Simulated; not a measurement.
A run. Input:

Input:
```yaml
crystal:
  lattice:
    - [-2.9976753581, 2.9976753581, 2.4126982835]
    - [2.9976753581, -2.9976753581, 2.4126982835]
    - [2.9976753581, 2.9976753581, -2.4126982835]
  atoms:
    - { symbol: Cu, position: [0.75, 0.75, 0.0] }
    - { symbol: Cu, position: [0.25, 0.25, 0.0] }
    - { symbol: Al, position: [0.1592599626, 0.6592599626, 0.8185199253] }
    - { symbol: Al, position: [0.8407400374, 0.3407400374, 0.1814800747] }
    - { symbol: Al, position: [0.3407400374, 0.1592599626, 0.5] }
    - { symbol: Al, position: [0.6592599626, 0.8407400374, 0.5] }
kpoints:
  mp_grid: { grid: [11, 11, 11] }
hamiltonian:
  xc: pbesol
  pseudopotentials: { paw: { folder: ./paw }, kind: paw }
scf:
  occupations: { method: fermi_dirac, width: 0.1 }
phonons:
  method: dfpt
  response_accuracy: low
  eigenvectors: true
  rigid_motions: translations
```

Output (shortened):

```
Pseudopotential: Cu, paw, valence charge 19
Pseudopotential: Al, paw, valence charge 3
Functional definition: PBEsol
Crystal: 6 atoms, lattice volume = 86.723 Å³
Basis set: ecut = 420 eV, 1681 PW (Γ), exchange–correlation on 72×72×72 points (8 copies of the dense FFT grid, shifted against one another)
Bands: 31, of which v1, the nominal top of the filled ones, is band 25 counted from 1 (24 counted from 0)
Symmetry: 16 space group operations
k-points: 666 of 1331 (irreducible under 1 space group operation, time reversal used)
SCF iter   1: F=—  HF=-15284.924101 eV  |F-HF|=—  |Δ(HF+E_count)|=         —  Δρ=3.76e-1  dr2=9.07e1  ethr=3.10e-3  ⟨swp⟩=7.9  Hψ=100769  notcnv=0
preconditioner: auto → Kerker (q_TF=auto, 2.489 Å⁻¹)
SCF iter   2: F=—  HF=-15278.388665 eV  |F-HF|=—  |Δ(HF+E_count)|=    6.54e0  Δρ=1.17e-1  dr2=1.12e1  ethr=3.10e-3  ⟨swp⟩=2.2  Hψ=46872  notcnv=0
SCF iter   3: F=—  HF=-15277.188802 eV  |F-HF|=—  |Δ(HF+E_count)|=    1.20e0  Δρ=5.36e-2  dr2=2.76e0  ethr=3.10e-3  ⟨swp⟩=2.0  Hψ=29360  notcnv=0  defer=44
SCF iter   4: F=—  HF=-15276.873729 eV  |F-HF|=—  |Δ(HF+E_count)|=   3.15e-1  Δρ=1.49e-2  dr2=3.23e-1  ethr=3.10e-3  ⟨swp⟩=2.2  Hψ=31287  notcnv=0  defer=44
SCF iter   5: F=—  HF=-15276.827850 eV  |F-HF|=—  |Δ(HF+E_count)|=   4.59e-2  Δρ=1.72e-3  dr2=2.36e-3  ethr=6.46e-4  ⟨swp⟩=2.7  Hψ=37751  notcnv=0  defer=52
SCF iter   6: F=—  HF=-15276.829787 eV  |F-HF|=—  |Δ(HF+E_count)|=   1.94e-3  Δρ=6.00e-4  dr2=5.70e-4  ethr=4.73e-6  ⟨swp⟩=2.0  Hψ=35934  notcnv=0  defer=52
SCF iter   7: F=—  HF=-15276.829622 eV  |F-HF|=—  |Δ(HF+E_count)|=   1.65e-4  Δρ=1.20e-4  dr2=1.02e-5  ethr=1.14e-6  ⟨swp⟩=2.1  Hψ=31237  notcnv=0  defer=52
SCF iter   8: F=—  HF=-15276.829614 eV  |F-HF|=—  |Δ(HF+E_count)|=   7.19e-6  Δρ=1.98e-5  dr2=2.77e-7  ethr=2.03e-8  ⟨swp⟩=2.0  Hψ=37290  notcnv=0  defer=52
SCF iter  12: F=-15276.829614 eV  HF=-15276.829614 eV  |F-HF|=0.00e0  |Δ(HF+E_count)|=  2.91e-11  Δρ=1.03e-7  dr2=6.71e-12  ethr=1.00e-12  ⟨swp⟩=5.2  Hψ=78701  notcnv=0
SCF 1 converged in 12 iterations: F = -15276.829614 eV  dr2 = 6.71e-12
DFPT response loops at Γ: preconditioner auto → Kerker (q_TF=auto, 2.489 Å⁻¹) (partly filled bands, converged f_vac=0.000) …
the response loops of the zone centre start from zero, take more passes and end by a threshold …
SCF converged after 12 iterations
Free energy (F): -15276.829614 eV
Harris-Foulkes:  -15276.829614 eV  (|F-HF|=0.00e0)
Internal energy: -15276.762930 eV  (E = F + TS)
E sigma→0 (E₀):  -15276.796272 eV
Entropy (-TS):   -0.066684 eV (-11.114 meV/atom)
Fermi energy:    10.569084 eV
--- Per-component energies (eV) ---
  E_band       = -923.444540
  E_kinetic    = 620.138306
  E_local      = -13280.163505  (includes V_loc(G=0)·N_el)
  E_nonlocal   = 1808.206337
  E_hartree    = 5852.472790
  E_xc         = -290.676286
  E_vxc        = -300.333613  (∫ρ·V_xc dr)
  E_paw        = -5374.644198  (= ΣΔE_a)
  E_vpaw       = -1476.239932  (= ΣTr[D̂ρ^β])
  E_aug_tail   = 0.001929  (compensation charges beyond the density's cutoff)
  E_ewald      = -4612.587264
  E_core_change = 0.488962  (= ΣΔE_core)
  E_smearing   = -0.066684  (= −TS)
  E_closure    = 0.000000  (closes the sum)
  Σ components = -15276.829614   (vs F -15276.829614, Δ=0.00e0)
  [band-id]    e_kinetic+e_local+e_nonlocal+2·e_hartree+e_vxc+e_vpaw+e_augmentation_tail = -923.444898   (vs E_band -923.444540, Δ=-3.58e-4)
--- Band table (eV; the first three rows and the last of 666) ---
  k-point 0: bands = ["-102.9305", "-102.9201", "-60.4593", "-60.4593", "-60.4494", "-60.4494", "-60.4479", "-60.3398", "-0.4175", "5.1000", "5.2986", "5.2986", "5.3083", "6.2600", "6.3979", "6.7110", "7.0226", "7.3020", "7.3020", "7.5370", "7.5370", …
  k-point 1: bands = ["-102.9305", "-102.9201", "-60.4593", "-60.4593", "-60.4494", "-60.4494", "-60.4479", "-60.3398", "-0.3485", "5.0013", "5.2823", "5.2854", "5.3207", "6.2194", "6.4100", "6.6824", "6.9514", "6.9683", "7.3013", "7.3020", "7.6351", …
  k-point 2: bands = ["-102.9305", "-102.9201", "-60.4594", "-60.4593", "-60.4494", "-60.4494", "-60.4479", "-60.3398", "-0.1422", "4.5214", "5.2397", "5.3021", "5.3839", "6.1288", "6.4233", "6.4453", "6.5529", "6.8517", "7.2997", "7.3020", "7.8935", …
  k-point 665: bands = ["-102.9275", "-102.9232", "-60.4564", "-60.4564", "-60.4523", "-60.4523", "-60.4163", "-60.3714", "1.1085", "3.7541", "4.4362", "4.8172", "5.7883", "5.9609", "6.1467", "6.1510", "6.3784", "6.4820", "6.5228", "6.7662", "7.1084", …
--- Phonons (Γ-DFPT): 4 representative perturbations + reference, on 666 of 1331 k-points (Σ response iterations 24) ---
  ASR residual: 5.113e-4 → 0.000e0 eV/Å²; symmetrization residual: 3.681e-5 eV/Å²
  ASR residual per site (eV/Å²): 5.11e-4 5.11e-4 4.39e-5 4.39e-5 4.39e-5 4.39e-5
  Γ frequencies (cm⁻¹): 0.00 0.00 0.00 145.41 145.41 149.64 149.64 188.21 193.15 217.21 250.44 261.35 261.35 279.22 284.06 297.26 297.26 324.63
  non-analytic LO–TO correction: not included (Born effective charges unavailable; polar crystals: no LO–TO splitting at Γ)
```

Cost: about 17 core-minutes (a rough figure) on shared cores.

Space group I4/mcm. Symmetry was held in the PBEsol relaxation; of distortions, only those at the zone centre were tested. No spin polarisation was allowed. As this level gives no gap, phonon frequencies hold no LO–TO term and depend on the k-mesh and smearing (Fermi–Dirac, 0.1 eV here).

Potentials: the earlier of the program's two PAW sets. The files were generated under PBE; for other functionals the program regenerates the frozen cores, and for LDA and PBEsol the local potential too.

The program is a plane-wave DFT code.
